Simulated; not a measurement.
# Be₂H₃ and its competing phases

All numbers below come from an electronic-structure code, DFT PBE, scalar-relativistic, plane waves, PAW. All cells share a 420 eV cutoff and Γ-centred k meshes spaced at most about 0.3 Å⁻¹ (about 0.25 or finer for metals, 2π included). No spin polarisation.

Formation energies are uncorrected and refer to the elements' standard structures at the same level (H₂ as a molecule).

These are static total energies at zero pressure. No dispersion correction is applied, so the spacing and binding between layers, chains or molecules are poorly described (Be2H3 R32). With hydrogen, zero-point motion can shift formation energies by some tens of meV/atom.

The competitors are the elements and 1 reference phase of this chemical system (from databases or known types: BeH2), relaxed at the same level; other known phases may be missing.

The candidate was reached from: Ni3Se2 type (R32).

```cif
data_structure
_symmetry_space_group_name_H-M 'R32:H'
_symmetry_Int_Tables_number 155
_cell_length_a 4.0232
_cell_length_b 4.0232
_cell_length_c 9.1406
_cell_angle_alpha 90.000
_cell_angle_beta 90.000
_cell_angle_gamma 120.000
_cell_volume 128.13
loop_
_atom_site_label
_atom_site_type_symbol
_atom_site_symmetry_multiplicity
_atom_site_Wyckoff_symbol
_atom_site_fract_x
_atom_site_fract_y
_atom_site_fract_z
_atom_site_occupancy
Be1 Be 6 c 0.33333 0.66667 0.03224 1
H1 H 9 d 0.00000 0.31549 0.00000 1
```

The lowest competing mixture at this composition:

```json
{"phase": "Be", "space group": "-", "source": "element", "share of atoms": "0.1000", "ΔE_f (eV/atom)": "0.000"}
{"phase": "BeH2", "space group": "Ibam (No. 72)", "source": "Materials Project", "share of atoms": "0.9000", "ΔE_f (eV/atom)": "-0.053"}
```

Problem. What are the hull's energy here, the candidate's formation energy and its margin?

Solution. The hull lies at -0.048 eV/atom, the weighted sum of the last column. The candidate has 0.236 eV/atom, which is 0.28 eV/atom above it. The candidate matches no cell in the subsets of the Crystallography Open Database and the Materials Project at hand. The margin is far too high for a likely synthesis.
